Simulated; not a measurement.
# Perturbing AlRu

Base: an entry of the Crystallography Open Database (COD), whose atoms a relaxation with PBE at fixed cell left in place.

```yaml
crystal:
  lattice:
    - [2.99160, 0.00000, 0.00000]
    - [0.00000, 2.99160, 0.00000]
    - [0.00000, 0.00000, 2.99160]
  atoms:
    - { symbol: Al, position: [0.00000, 0.00000, 0.00000] }
    - { symbol: Ru, position: [0.50000, 0.50000, 0.50000] }
```

Sites (sets of like atoms) are named by element and the number of their first atom in this list.

The numbers come from a DFT calculation (PBE, plane waves and PAW, scalar-relativistic, 420 eV cutoff, Γ-centred 16×16×16 k-points, Fermi–Dirac smearing 0.05 eV).

Gradients in 10²¹ V/m², for some of the sites:

| site | atoms | V_zz base | η base | V_zz variant | η variant |
| --- | --- | --- | --- | --- | --- |
| Ru | 2 | 0.00 | – | 1.27 | 0.00 |

Problem. Which change was made?
A. z stretched by 3 %, ions relaxed
B. volume scaled by 1.06, ions relaxed
C. volume scaled by 0.98, ions relaxed
D. z compressed by 1 %, ions relaxed

Solution. A. The largest change of V_zz is on Ru, from 0.00 to 1.27. Sites with |V_zz| of 0.02 or less aren't listed.

For the variant: With no gap above 0.1 eV, as in a metal, the gradients can converge slowly in k. Without spin–orbit coupling (the program notes it for Ru) the gradients can shift by some per cent, and by up to a factor of two, as the program warns. With these PAW files V_zz is typically within 2 to 3 % of all-electron values, but misses above 10 % occur on Ru.

Run times: 5 timed runs behind this (inputs of 2 atoms) took 3.4 to 8.8 s of wall time each (median 3.7 s), on one thread of Intel Xeon 6975P-C (Granite Rapids). Launch command: `dft run input.yaml --threads 1 --pin off --max-ram 3072MiB --backend cpu --events-out ev --progress --plain --runs-dir out`. The hosts were shared, and the program was a development build.
